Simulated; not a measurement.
**Question.** Each is relaxed and computed with r²SCAN (plane waves, PAW). Which is the only one with a gap?
(A) SmZnSi, P-6m2 (Sm on 1a, Zn on 1d, Si on 1f)
(B) NaLiZnS2, P3m1 (Pearson symbol hP5)
(C) LiLaGe2, Pnma (Ge on 4c, Ge on 4c, La on 4c, Li on 4c)
(D) LiTbCu2P2, P-3m1 (Li on 1b, Tb on 1a, Cu on 2d, P on 2d)

**Answer.** B, NaLiZnS2, P3m1 (Pearson symbol hP5). NaLiZnS2: gap 2.47 eV (direct); SmZnSi: metal; LiTbCu2P2: metal; LiLaGe2: metal. The 4f shell is in the valence, and the state reached may lie above the lowest one. Spin orders computed, not proven ground states: SmZnSi, P-6m2 (Sm on 1a, Zn on 1d, Si on 1f) ferromagnetic; LiTbCu2P2, P-3m1 (Li on 1b, Tb on 1a, Cu on 2d, P on 2d) ferromagnetic. Standing as an ambient phase not checked: NaLiZnS2, P3m1 (Pearson symbol hP5); SmZnSi, P-6m2 (Sm on 1a, Zn on 1d, Si on 1f); LiTbCu2P2, P-3m1 (Li on 1b, Tb on 1a, Cu on 2d, P on 2d); LiLaGe2, Pnma (Ge on 4c, Ge on 4c, La on 4c, Li on 4c). Perhaps ordered models of mixed-site phases: NaLiZnS2, P3m1 (Li and Zn on separate sites here); SmZnSi, P-6m2 (Sm on 1a, Zn on 1d, Si on 1f). All cells were relaxed under the symmetry of their starts (and spin orders); stability against distortions was not tested throughout. No Hubbard U is applied. Scalar-relativistic: spin–orbit coupling is off unless named, which matters more the heavier the elements.

Potentials: the later of the program's two PAW sets.
